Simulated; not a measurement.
An ordered 4-atom cell of KLiBr2 on the rocksalt lattice (R-3m) (r2SCAN geometry), in the program:

```cif
data_structure
_symmetry_space_group_name_H-M 'P 1'
_symmetry_Int_Tables_number 1
_cell_length_a 7.5990
_cell_length_b 7.5990
_cell_length_c 7.5990
_cell_angle_alpha 32.228
_cell_angle_beta 32.228
_cell_angle_gamma 32.228
_cell_volume 110.92
loop_
_atom_site_label
_atom_site_type_symbol
_atom_site_fract_x
_atom_site_fract_y
_atom_site_fract_z
_atom_site_occupancy
Li1 Li 0.00000 0.00000 0.00000 1
K1 K 0.50000 0.50000 0.50000 1
Br1 Br 0.26433 0.26433 0.26433 1
Br2 Br 0.73567 0.73567 0.73567 1
```

G0W0@PBE with 417 empty bands, a screening cutoff of 140 eV and a 4×4×4 mesh (PAW, contour deformation) gives 6.723 eV over the mesh points, from a PBE gap of 4.420 eV; it sums over 430 bands with 409 plane waves in the screening and a wave cutoff of 420 eV. No extrapolation in bands, cutoff or mesh was made for G0W0. Simulation only: spin-unpolarised, and no claim that this is the phase found in nature.

Task: Estimate the gap with empty bands 180, screening cutoff 80 eV.

Result: 6.517 eV (-0.206 eV), from a Kohn-Sham gap of 4.420 eV.

Task: Estimate the gap with starting point HSE06.

Result: 7.278 eV (+0.555 eV), from a Kohn-Sham gap of 5.592 eV.

Task: Another run gave a Kohn-Sham gap of 4.060 eV and a G0W0 gap of 6.545 eV, summing over 430 bands with 409 plane waves in the screening and a wave cutoff of 420 eV. What was changed?

Result: Starting point LDA. The Kohn-Sham gap has moved while bands and screening basis stay.

The runs are scalar-relativistic, without spin-orbit coupling.

Time and hardware: 4 timed runs behind this (inputs of 4 atoms) took 2 to 16 min of wall time each, on 2 threads of Arm Neoverse V1. Launch command: `dft run input.yaml --threads 2 --pin off --max-ram 3686MiB --backend cpu --events-out ev --progress --plain --runs-dir out`. The hosts were shared with other jobs. The program was a development build.
